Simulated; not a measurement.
## How well does gap foretell ε∞?

The table holds gap and ε∞ of 8 crystals, one entry left out.

Computed with a plane-wave PAW program. ε∞: r²SCAN, linear response, mean over directions (which differ by under 30 %); gap: HSE06, on its own or a semilocal cell. Cells of the HSE06 gaps: the r²SCAN cell for 6H-AlN, AlAs, MgAl2O4, GaAlN2 (P-4m2, tP4), α-quartz SiO2; its own cell for AlP, ZnTe, AlSb.

Model phases, started by placing the elements on a structure type or from a typed cell, with no claim that they are known: 6H-AlN. Runs started from generated or typed cells of the structure named: AlP; AlAs; ZnTe; AlSb. No claim is made that these are known or stable phases: GaAlN2 (P-4m2, tP4). Over 15 meV/atom above the lowest phase of their formula at hand: 6H-AlN (17 meV/atom, r²SCAN). Spin–orbit coupling is left out unless named; in separate runs it moves the gap by AlAs −0.10 eV (r²SCAN), ZnTe −0.27 eV (r²SCAN), AlSb −0.21 eV (r²SCAN); it moves the gap of GaAlN2 (P-4m2, tP4) by under 0.05 eV.

```csv
crystal,E_g (eV),ε∞
6H-AlN,5.07,?
AlP (zinc blende),2.28,7.32
AlAs (zinc blende),2.09,8.21
MgAl2O4 (spinel),7.18,2.90
ZnTe (zinc blende),2.16,7.85
"GaAlN2 (P-4m2, tP4)",4.16,4.81
AlSb (zinc blende),1.77,10.2
α-quartz SiO2,7.78,2.38
```

Task: Fit ln(ε∞) = c + k × ln(gap) by least squares to the 7 complete rows, with the units of the table, and predict the withheld value.

Result: Logarithms (x, y): AlP (0.824, 1.991); AlAs (0.737, 2.105); MgAl2O4 (1.971, 1.065); ZnTe (0.770, 2.061); GaAlN2 (P-4m2, tP4) (1.426, 1.571); AlSb (0.571, 2.322); α-quartz SiO2 (2.052, 0.867). Means: x̄ = 1.193, ȳ = 1.712. Sums of products about the means: Sxx = 2.307, Sxy = −2.071. Slope k = −2.071/2.307 = −0.898; intercept c = 1.712 − (−0.898) × 1.193 = 2.783; r² = 0.99. For 6H-AlN, x = 1.623, so y = 2.783 + (−0.898) × 1.623 = 1.326 and ε∞ = e^(1.326) = 3.77.

Against the calculation: The calculation gives 4.25, 13 % above the estimate. The fitted rows scatter by 6 % (standard error of the fit), so this miss is up to twice the scatter, in the logarithm; the row farthest from the line is α-quartz SiO2. The usual reason for the trend: the electronic permittivity sums virtual transitions across the gap. The line is a summary of these rows, no law.

ε∞ is the long-wavelength electronic value; dispersion raises indices towards the gap. HSE06 gaps come from coarse meshes and special points. Where several phases of a formula are at hand, those over 0.1 eV/atom above the lowest were not drawn (by r²SCAN where it compared them, else by the largest value; a layered or molecular lowest phase counts only with a dispersion term); other phases could lie lower still. Crystals of Pb, Bi, Tl or Hg, those whose gap spin–orbit coupling moves by over 0.3 eV, and those of Te, I or Sb with no such test at hand were not drawn. The rows are a sample with a lean to familiar crystals, kept because the fitted rows follow a line with r² over 0.75 in the expected sense, which many samples do not; the withheld row is never an end of the range. Limits of the draw: gap 0.2 eV or more above the photon energy; for ε, a gap over 0.5 eV at its level, values under 300, no layered crystals; no unfamiliar magnets, and cubic perovskites only if shown or known to be stable. As a rule kept out of such tables: 4f compounds, open-shell compounds run without a Hubbard term, cells found unstable in the tests at hand, cells close to a higher symmetry, and runs set to a pressure or over 12 % in volume from the crystal's fullest run.
